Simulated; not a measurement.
Starting cell, MgSe (rock salt):

```xyz
2
Lattice="0.0000 2.7542 2.7542 2.7542 0.0000 2.7542 2.7542 2.7542 0.0000" Properties=species:S:1:pos:R:3 pbc="T T T"
Se     0.0000     0.0000     0.0000
Mg     2.7542     2.7542     2.7542
```

Scan: atom 2 (Mg, nearest neighbour Se at 2.754 Å; its periodic images, 3.9 Å or more away, move with it) is displaced towards the nearest neighbour, direction (-1.000, 0.000, 0.000) in Cartesian axes, by s. The other atoms stay.

Method: PBE (plane waves to 420 eV, PAW, scalar-relativistic). k mesh 8×8×8 (Γ-centred), Fermi-Dirac smearing 0.05 eV. The energy includes the smearing's −TS. Stress and pressure are positive under compression. Left out: 2 of 11 points, with atoms too close for the PAW data. MgSe was relaxed with its symmetry unable to fall. The PAW data are the program's earlier set. The zero of ΔE is the undisplaced structure.

```tsv
s (Å)	ΔE (meV/cell)	P (GPa)
-0.664	(withheld)	14.1
-0.498	465	(withheld)
-0.332	(withheld)	2.8
-0.166	30	0.7
0.000	0	0.0
0.166	30	0.7
0.332	(withheld)	2.8
0.498	465	(withheld)
0.664	(withheld)	14.1
```

Question: Some entries are withheld; supply them.

Answer: 
- -0.664, ΔE (meV/cell): 1151
- -0.498, P (GPa): 7.0
- -0.332, ΔE (meV/cell): 153
- 0.332, ΔE (meV/cell): 153
- 0.498, P (GPa): 7.0
- 0.664, ΔE (meV/cell): 1151

(A displaced cell: forces are minus the slopes of the energy, force constants its curvatures, and phonons follow from these.)
